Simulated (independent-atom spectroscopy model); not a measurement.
X-ray reflectivity of CeO₂ / AlAs / GaN / Si

Simulated: specular X-ray reflectivity by Parratt recursion with Névot-Croce roughness and Henke factors; no beam divergence or background; θ is the grazing angle of incidence, not 2θ. Photon energy 6930.3 eV; layers from the top.

```
layer  density (g/cm³)  thickness (nm)  roughness of its top (nm)
 CeO₂              6.5              35                        0.2
 AlAs             3.45            3.82                       0.17
  GaN             5.78              50                       0.46
   Si             2.33       substrate                        0.9
```

| θ (°) | log₁₀ R |
| --- | --- |
| 0.06 | -0.02 |
| 0.07 | -0.03 |
| 0.08 | -0.03 |
| 0.09 | -0.04 |
| 0.1 | -0.04 |
| 0.11 | -0.05 |
| 0.12 | -0.05 |
| 0.13 | -0.06 |
| 0.14 | -0.06 |
| 0.15 | -0.07 |
| 0.16 | -0.07 |
| 0.17 | -0.08 |
| 0.18 | -0.08 |
| 0.19 | -0.09 |
| 0.2 | -0.09 |
| 0.21 | -0.10 |
| 0.22 | -0.11 |
| 0.23 | -0.12 |
| 0.24 | -0.12 |
| 0.25 | -0.13 |
| 0.26 | -0.14 |
| 0.27 | -0.15 |
| 0.28 | -0.16 |
| 0.29 | -0.17 |
| 0.3 | -0.19 |
| 0.31 | -0.20 |
| 0.32 | -0.22 |
| 0.33 | -0.24 |
| 0.34 | -0.27 |
| 0.35 | -0.30 |
| 0.36 | -0.34 |
| 0.37 | -0.39 |
| 0.38 | -0.44 |
| 0.39 | -0.53 |
| 0.4 | -0.62 |
| 0.41 | -0.73 |
| 0.42 | -0.80 |
| 0.43 | -0.84 |
| 0.44 | -0.90 |
| 0.45 | -0.93 |
| 0.46 | -1.00 |
| 0.47 | -1.16 |
| 0.48 | -1.30 |
| 0.49 | -1.33 |
| 0.5 | -1.39 |
| 0.51 | -1.44 |
| 0.52 | -1.34 |
| 0.53 | -1.27 |
| 0.54 | -1.33 |
| 0.55 | -1.48 |

The reflectivity stays below one half from 0.35° on. Away from its ends the grid shows 1 minimum deeper than 0.02 in log₁₀ R, and log₁₀ R is -1.5 at 0.55°.
